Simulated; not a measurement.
InO (P6_3/mmc) was relaxed and computed twice (plane waves, PAW), once with LDA and once with PBE+D3(BJ).

```json
[
 {"": "cell", "run 1": "a = b = 3.6504 Å, c = 11.0036 Å, α = β = 90.00°, γ = 120.00°", "run 2": "a = b = 3.7257 Å, c = 11.1727 Å, α = β = 90.00°, γ = 120.00°"},
 {"": "ΔH_f (eV/atom)", "run 1": "-1.33", "run 2": "-1.23"},
 {"": "B₀ by P(V) fit (GPa)", "run 1": "105", "run 2": "89.9"}
]
```

**Question.** Which run used which functional?

**Answer.** Run 1 is LDA, run 2 is PBE+D3(BJ).

Constructed cells (a structure type filled with these elements, in neither database checked): InO, P6_3/mmc (In on 4f, O on 4f). All cells were relaxed under the symmetry of their starts (and spin orders); stability against distortions was not tested throughout. Spin–orbit coupling is left out wherever it is not named.

Potentials: the earlier of the program's two PAW sets. The files were generated under PBE; for other functionals the program regenerates the frozen cores, and for LDA and PBEsol the local potential too.

The program is a plane-wave DFT code.

Formation energies count from the lowest solids of the elements computed at the same level, not from gases.
